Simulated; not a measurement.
Screening candidate structures of HoCl₃

Computed with an electronic-structure code, DFT PBE, scalar-relativistic, plane waves, PAW, and for the lanthanide a 4f-in-core norm-conserving potential. Each cell gets a short relaxation within its symmetry: 690 eV, a coarse mesh through Γ, smearing of 0.15 eV, at most 16 steps to 0.08 eV/Å and 0.8 GPa. No spin polarisation. Energies are free energies per atom, good to about 0.1 eV/atom between metallic cells, end volumes are rough, and groups of ends are read at 0.1 Å.

The candidates are structure types from databases with the species swapped and random cells on Wyckoff sites, with guessed sizes.

| # | made from | sites | V start (Å³/atom) |
| --- | --- | --- | --- |
| 1 | AlV3 cell (Cmmm) | Ho 2a; Cl 4l, 2d | 27.2 |
| 2 | random sites (P4/mmm) | Ho 1b; Cl 2f, 1c | 28.3 |
| 3 | random sites (Immm) | Ho 2c; Cl 2d, 2b, 2a | 31.7 |
| 4 | random sites (Immm) | Ho 2d; Cl 4i, 2a | 26.9 |
| 5 | random sites (P6/mmm) | Ho 1a; Cl 2d, 1b | 31.5 |
| 6 | random sites (P4/mmm) | Ho 1b; Cl 1c, 2h | 31.5 |
| 7 | HoMg3 cell (P6_3/mmc) | Ho 2d; Cl 6h | 36.0 |
| 8 | random sites (P4_2/mmc) | Ho 2b; Cl 2e, 2c, 2a | 31.1 |
| 9 | random sites (Cm) | Ho 2a; Cl 2a, 2a, 2a | 33.0 |
| 10 | random sites (P-3m1) | Ho 1a; Cl 2d, 1b | 31.9 |
| 11 | InAg3 cell (P-6m2) | Ho 1a; Cl 1b, 2h | 25.0 |
| 12 | CdAg3 cell (R-3m) | Ho 3a; Cl 6c, 3b | 23.6 |
| 13 | HoAu3 cell (Pmmn) | Ho 2a; Cl 4e, 2b | 25.5 |
| 14 | random sites (P-31m) | Ho 2c; Cl 6k | 29.2 |
| 15 | PrBr3 cell (P6_3/m) | Ho 2d; Cl 6h | 24.7 |
| 16 | Pm3Nd cell (I4/mmm) | Ho 2a; Cl 4d, 2b | 37.0 |
| 17 | MnFe3 cell (P-6m2) | Ho 1e; Cl 1f, 2h | 24.4 |
| 18 | In3Sn cell (C2/m) | Ho 2a; Cl 4i, 2c | 28.9 |
| 19 | random sites (Immm) | Ho 2c; Cl 4i, 2d | 33.8 |
| 20 | random sites (Im-3m) | Ho 2a; Cl 6b | 29.6 |
| 21 | MnBe3 cell (Pm-3m) | Ho 1a; Cl 3c | 27.5 |
| 22 | random sites (Cmmm) | Ho 2c; Cl 4h, 2a | 28.8 |
| 23 | GdMg3 cell (Fm-3m) | Ho 4a; Cl 4b, 8c | 34.5 |
| 24 | random sites (P4mm) | Ho 1b; Cl 2c, 1a | 30.1 |
| 25 | random sites (P2_1/m) | Ho 2a; Cl 4f, 2d | 27.6 |
| 26 | random sites (I4/mmm) | Ho 2a; Cl 4c, 2b | 27.8 |

Problem. Which candidates end lowest after the short relaxation, and how do the others rank?

Solution. The lowest end has space group P-31m (No. 162) and 38.9 Å³/atom; only candidate 14 reaches it. The lowest start before relaxing, candidate 15, ends close behind. 3 other ends lie within 0.1 eV/atom of it, so the top isn't resolved yet.

| # | E start (eV/atom) | E end (eV/atom) | end group | V end (Å³/atom) | finished | same end as |
| --- | --- | --- | --- | --- | --- | --- |
| 14 | 4.91 | 0.00 | P-31m | 38.9 | yes | - |
| 4 | 2.91 | 0.04 | Immm | 29.9 | yes | - |
| 13 | 0.80 | 0.07 | Pmmn | 27.2 | yes | - |
| 15 | 0.11 | 0.08 | P6_3/m | 24.0 | yes | - |
| 7 | 1.54 | 0.14 | P6_3/mmc | 34.6 | yes | - |
| 10 | 1.06 | 0.17 | P-3m1 | 26.4 | yes | - |
| 18 | 2.20 | 0.35 | C2/m | 23.7 | stopped early | - |
| 24 | 0.50 | 0.45 | P4mm | 29.4 | yes | - |
| 19 | 1.50 | 0.48 | Immm | 37.6 | yes | - |
| 12 | 2.07 | 0.56 | R-3m | 24.5 | yes | - |
| 16 | 1.58 | 0.63 | I4/mmm | 20.5 | yes | - |
| 23 | 1.40 | 0.65 | Fm-3m | 20.5 | yes | - |
| 1 | 2.18 | 0.82 | Cmmm | 20.9 | stopped early | - |
| 17 | 2.00 | 0.82 | P-6m2 | 24.8 | yes | - |
| 11 | 1.97 | 0.82 | P-6m2 | 24.8 | yes | 17 |
| 21 | 1.07 | 0.83 | Pm-3m | 21.2 | yes | - |
| 9 | 1.32 | 0.95 | Cm | 26.0 | yes | - |
| 25 | 3.42 | 0.97 | P2/m | 31.5 | stopped early | - |
| 6 | 2.07 | 0.98 | P4/mmm | 27.4 | yes | - |
| 26 | 1.47 | 1.02 | Im-3m | 25.0 | yes | - |
| 3 | 1.76 | 1.02 | Im-3m | 25.0 | yes | 26 |
| 20 | 1.12 | 1.02 | Im-3m | 25.5 | yes | 26 |
| 22 | 4.79 | 1.04 | Cmmm | 28.8 | stopped early | - |
| 5 | 1.84 | 1.62 | P6/mmm | 34.2 | yes | - |
| 2 | 4.97 | 1.72 | P4/mmm | 22.4 | stopped early | - |
| 8 | 2.27 | 2.14 | P4_2/mmc | 37.4 | yes | - |

Energies count from the lowest end; groups are read at 0.1 Å. Cells stopped early, at the step cap or the time limit, are upper bounds. Ends are matched loosely, so a merged end can be a slightly distorted copy, and ends listed apart can be strained forms of one structure.

Weakly bound directions are ill-defined at this level, which has no dispersion term (P-31m, Immm, Pmmn), and this can change margins and order among such cells. The runs shown took about 56 CPU minutes on Intel(R) Xeon(R) Processor @ 2.50GHz (Skylake/Cascade Lake), a shared host. Some types were kept out of the candidates beforehand, so the set may lack a known form.

The lanthanide is trivalent by construction, without f bands, f moments or other valences.
